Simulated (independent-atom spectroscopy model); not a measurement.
# X-ray reflectivity of ZnO / ZnSe / NiO / SiO₂

Calculated: specular X-ray reflectivity by Parratt recursion with Névot-Croce roughness and Henke factors; no beam divergence or background; θ is the grazing angle of incidence, not 2θ. Photon energy 6930.3 eV; layers from the top.

```
layer  density (g/cm³)  thickness (nm)  roughness of its top (nm)
  ZnO             5.22            35.7                       0.44
 ZnSe             4.68            11.1                       0.72
  NiO             5.83            4.96                       0.61
 SiO₂              2.2       substrate                       0.47
```

(θ (°), log₁₀ R): (0.070, 0.00), (0.090, -0.01), (0.110, -0.01), (0.130, -0.01), (0.150, -0.01), (0.170, -0.01), (0.190, -0.01), (0.210, -0.02), (0.230, -0.02), (0.250, -0.02), (0.270, -0.02), (0.290, -0.03), (0.310, -0.04), (0.330, -0.05), (0.350, -0.07), (0.370, -0.26), (0.390, -0.53), (0.410, -1.16), (0.430, -0.62), (0.450, -1.04), (0.470, -1.88), (0.490, -0.96), (0.510, -1.09), (0.530, -2.16), (0.550, -1.72), (0.570, -1.33), (0.590, -1.61), (0.610, -2.99), (0.630, -1.87), (0.650, -1.56), (0.670, -1.79), (0.690, -2.95), (0.710, -2.36), (0.730, -1.82), (0.750, -1.85), (0.770, -2.36), (0.790, -4.01), (0.810, -2.39), (0.830, -2.15), (0.850, -2.36), (0.870, -3.10), (0.890, -2.99), (0.910, -2.53), (0.930, -2.55), (0.950, -3.01), (0.970, -3.47), (0.990, -2.83), (1.010, -2.65), (1.030, -2.84), (1.050, -3.46), (1.070, -3.45), (1.090, -3.00), (1.110, -2.96), (1.130, -3.26), (1.150, -3.59), (1.170, -3.28), (1.190, -3.13), (1.210, -3.33), (1.230, -3.94), (1.250, -3.62)

The reflectivity stays below one half from 0.39° on. Away from its ends the grid shows 11 minima deeper than 0.02 in log₁₀ R, and log₁₀ R is -3.6 at 1.25°.
